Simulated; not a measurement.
Polymorphs of NbRu, each relaxed with PBEsol in a plane-wave PAW code:

A: rock salt (Fm-3m)
a = 5.134 Å, b = 5.134 Å, c = 5.134 Å, α = 90.00°, β = 90.00°, γ = 90.00°

```csv
atom,site,symmetry,x,y,z
Ru,4a,m-3m,0.0000,0.0000,0.0000
Nb,4b,m-3m,0.5000,0.5000,0.5000
```

B: P2/m
a = 4.562 Å, b = 3.034 Å, c = 6.871 Å, α = γ = 90.00°, β = 102.80°

| atom | site | symmetry | x | y | z |
|---|---|---|---|---|---|
| Nb | 2m | m | 0.3088 | 0.0000 | 0.6767 |
| Nb | 1a | 2/m | 0.0000 | 0.0000 | 0.0000 |
| Ru | 1e | 2/m | 0.5000 | 0.5000 | 0.0000 |
| Ru | 2n | m | 0.2064 | 0.5000 | 0.3479 |

**Question.** Order them by energy per atom at 0 K (lowest first) at the level PBEsol.

**Answer.** B (+0 meV/atom), A (+619 meV/atom)

Typed or built starts, not in the databases checked: A; B. Unstable at this level: A. All cells were relaxed under the symmetry of their starts (and spin orders); stability against distortions was not tested throughout. Rows with no word on spin ran without spin polarisation. Scalar-relativistic: spin–orbit coupling is off unless named, which matters more the heavier the elements.

Energies hold the estimated change up to a 700 eV cutoff; steps of a few meV lie near the error of the meshes.

Potentials: the earlier of the program's two PAW sets. The files were generated under PBE; for other functionals the program regenerates the frozen cores, and for LDA and PBEsol the local potential too.
